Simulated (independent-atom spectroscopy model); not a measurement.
Calculated for a thin film: kinematic factor at the mean atomic weight, Rutherford cross section in the laboratory frame with L'Ecuyer screening, area = atoms × cross section. Energy loss, isotope splitting and nuclear resonances are left out, resolution is ideal, and atoms about as light as the ion give no peak. Conditions: 2 MeV ⁴He ions, scattering angle 160°.

Q: Which composition gives this spectrum?

| energy (keV) | relative intensity |
| --- | --- |
| 872 | 42.1 |
| 1343 | 100.0 |
| 1415 | 40.9 |

In this model the signal per atom, relative to the largest, is 0.172 for the peak at 872, 0.815 for the peak at 1343, 1.00 for the peak at 1415.

A. K₂ScF₂
B. K₃ScF₆
C. KScF₄
D. KSc₂F₇

A: B. Assignments: 872 F, 1343 K, 1415 Sc. Intensity over signal per atom gives F 42.1/0.172 ≈ 250, K 100.0/0.815 ≈ 120, Sc 40.9/1.00 ≈ 41, in the ratio 6 : 3 : 1.
